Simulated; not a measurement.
LiF:
```
LiF
1.0
    3.08829     0.00000     0.00000
   -1.54414     2.67453     0.00000
    0.00000     0.00000     4.83562
Li F
2 2
Direct
  0.33333   0.66667   0.38124
  0.66667   0.33333   0.88124
  0.33333   0.66667   0.99375
  0.66667   0.33333   0.49375
```

Relaxed with HSE06.

Question: Give charges and volumes of the independent atoms from Bader basins, plane-wave PAW HSE06.

Answer: 

```csv
atom,Bader charge (e),Bader volume (Å³)
Li1,+0.91,3.0
F3,-0.91,17.0
```

Space group P6_3mc (wurtzite). The workflow started from a Materials Project entry (that database holds measured and hypothetical structures alike); the Crystallography Open Database copy checked does not list it. It is not the phase usual at ambient conditions (space group No. 225). The cell was relaxed with HSE06 under the symmetry of its start; its stability against distortions is not shown here.

Potentials: the later of the program's two PAW sets.
